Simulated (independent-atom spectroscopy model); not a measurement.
Model calculation of the angle-resolved photoelectron peak ratio of a uniform film on a substrate, with effective attenuation lengths from TPP-2M inelastic mean free paths (nominal band gaps) corrected for elastic scattering by the single-scattering albedo, Dirac-Hartree-Slater cross sections, magic-angle geometry in the dipole approximation. Angles are from the surface normal. Film InSb (5.78 g/cm³) on InP (4.81 g/cm³), photon energy 1486.7 eV, peaks Sb 3d5/2 (film) and P 2s (substrate).

Attenuation lengths: 1.91 nm for the film peak in the film, 2.46 nm for the substrate peak in the film and 2.38 nm in the substrate.

**Question.** The model is R = R∞·[1 − exp(−d/(L_f cos θ))]/exp(−d/(L_s cos θ)), with L_f and L_s the lengths of the film and substrate peaks in the film, and R∞ = 8.026 the ratio of the two bulk signals. How thick is the film?

```tsv
emission angle (°)	film/substrate ratio
0	2.17
10	2.21
20	2.32
30	2.54
40	2.90
45	3.17
50	3.52
55	4.01
```

**Answer.** d = 0.48 nm. At normal emission 1 − exp(−d/L_f) = 0.223 and exp(−d/L_s) = 0.823, which gives R ≈ 2.17.
